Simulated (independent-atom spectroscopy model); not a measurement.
# X-ray reflectivity of ZrN / InP

Model calculation of the specular X-ray reflectivity by Parratt recursion with Névot-Croce roughness and Henke factors; no beam divergence or background; θ is the grazing angle of incidence, not 2θ. Photon energy 8047.8 eV; layers from the top.

```
layer  density (g/cm³)  thickness (nm)  roughness of its top (nm)
  ZrN             6.19            5.95                       0.74
  InP             4.81       substrate                       0.28
```

```
θ (°)  log₁₀ R
  0.1    -0.01
 0.15    -0.02
  0.2    -0.04
 0.25    -0.06
  0.3    -0.21
 0.35    -0.63
  0.4    -0.94
 0.45    -1.22
  0.5    -1.49
 0.55    -1.76
  0.6    -2.05
 0.65    -2.35
  0.7    -2.66
 0.75    -2.97
  0.8    -3.21
 0.85    -3.33
  0.9    -3.35
 0.95    -3.35
    1    -3.36
 1.05    -3.40
  1.1    -3.47
 1.15    -3.58
  1.2    -3.72
 1.25    -3.89
  1.3    -4.11
 1.35    -4.38
  1.4    -4.73
 1.45    -5.19
  1.5    -5.72
 1.55    -5.69
  1.6    -5.37
 1.65    -5.16
  1.7    -5.06
 1.75    -5.02
  1.8    -5.03
 1.85    -5.09
  1.9    -5.19
 1.95    -5.33
    2    -5.50
 2.05    -5.72
  2.1    -5.98
 2.15    -6.27
  2.2    -6.50
 2.25    -6.54
  2.3    -6.45
 2.35    -6.34
  2.4    -6.27
 2.45    -6.24
  2.5    -6.24
 2.55    -6.27
```

The reflectivity stays below one half from 0.35° on. Away from its ends the grid shows 2 minima deeper than 0.02 in log₁₀ R, and log₁₀ R is -6.3 at 2.55°.
